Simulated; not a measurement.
Question: SiOs (CsCl type, Pm-3m) is relaxed with DFT-r²SCAN with PAW potentials. What lattice parameters of the conventional cell result?

Answer: a = 2.935 Å.

Question: Is it a metal or does it have a gap at this level?

Answer: No gap at this level.

The workflow started from a Materials Project entry (that database holds measured and hypothetical structures alike); the Crystallography Open Database copy checked does not list it. COD files the formula under space group No. 198. Its standing as an ambient phase is unchecked. The cell was relaxed with r²SCAN under the symmetry of its start; whether a distortion lowers the energy is not shown. No spin polarisation was allowed. Scalar-relativistic: spin–orbit coupling is off unless named, which matters more the heavier the elements.

Potentials: the later of the program's two PAW sets.
